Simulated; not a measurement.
BN in space group Immm (No. 71; B on 2a, N on 2b) under volume change, DFT-PBE with PAW potentials, shape and atoms relaxed at each volume. The structure consists of separate straight B–N chains (B–N 1.31 Å at every volume), so the volume change alters only the spacing between chains. PBE lacks the dispersion attraction that matters there, so the equilibrium volume and the softness are those of plain PBE.

| V (Å³/atom) | E − E(relaxed) (meV/atom) | P (GPa) | gap on the k-mesh (eV) |
|---|---|---|---|
| 17.795 | 0.9 | 0.17 | 3.77 |
| 18.381 | 0.4 | 0.10 | 3.79 |
| 18.968 | 0.1 | 0.05 | 3.81 |
| 19.555 | 0.0 | 0.00 | 3.83 |
| 20.141 | 0.0 | -0.01 | 3.84 |
| 20.728 | 0.2 | -0.07 | 3.85 |
| 21.315 | 0.4 | -0.06 | 3.86 |

The stress tolerance was 0.05 GPa, so the small pressures scatter, and their slight rise at the largest volume isn't physical.

Question: What does a third-order Birch–Murnaghan fit give for V₀, B₀ and B′?

Answer: V₀ = 19.62 Å³/atom, B₀ = 1.2 GPa, B′ = 8.0.

Question: How does the gap respond to pressure near equilibrium?

Answer: dE_g/d ln V ≈ 0.5 eV, so dE_g/dP = −(dE_g/d ln V)/B₀ ≈ -410 meV/GPa (for the gap sampled on this mesh).

A made-up cell: these elements were put on the sites of a structure type; neither database checked (COD, Materials Project) lists it. It is none of the well-known phases of BN: hexagonal (space group No. 194), cubic (No. 216) or wurtzite (No. 186). Symmetry was held in the PBE relaxation; whether a distortion lowers the energy is not shown.

Potentials: the later of the program's two PAW sets.
